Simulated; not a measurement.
Input:

HgS (zinc blende)

```
CELL_PARAMETERS angstrom
      0.00000     2.99589     2.99589
      2.99589     0.00000     2.99589
      2.99589     2.99589     0.00000
ATOMIC_POSITIONS crystal
  S  0.25000 0.25000 0.25000
  Hg 0.00000 0.00000 0.00000
```

The atoms are displaced by Q × the pattern below (from a DFPT mode at Γ, largest move 1; Q in Å), at fixed cell. It is one choice among 3 degenerate patterns.

```json
[
 {"atom": "S1", "x": "0.000", "y": "0.000", "z": "-1.000"},
 {"atom": "Hg2", "x": "0.000", "y": "0.000", "z": "0.160"}
]
```

These are PBE (plane waves to 420 eV, PAW, scalar-relativistic) values and carry that method's errors. k mesh 10×10×10 (Γ-centred), Fermi-Dirac smearing 0.05 eV. E stands for the smeared free energy. With partly filled bands, energies and forces of such displacements shift with the k mesh and the smearing. At this level the bands of HgS touch or barely overlap. HgS was relaxed with its symmetry unable to fall. Spin-orbit coupling is left out, though Hg is heavy. The zero of ΔE is the undisplaced structure.

The scan covers Q from -0.180 to 0.180 Å in 13 points.

Question: Which space group does the distorted structure have?

Answer: Imm2 (No. 44), lowered from F-43m.

Question: Is this a single well or a double well?

Answer: A single well with its minimum at or next to zero displacement.

Question: Is the energy the same for equal positive and negative displacements?

Answer: Even: the same for both signs.

Question: What is the energy change at Q = 0.180 Å?

Answer: 48.4 meV/cell.

Question: What harmonic wavenumber does the curvature at Q = 0 give?

Answer: 150 cm⁻¹.

(For displaced atoms, the force is minus the slope of the energy, and its curvature is a force constant, which sets phonon frequencies.)
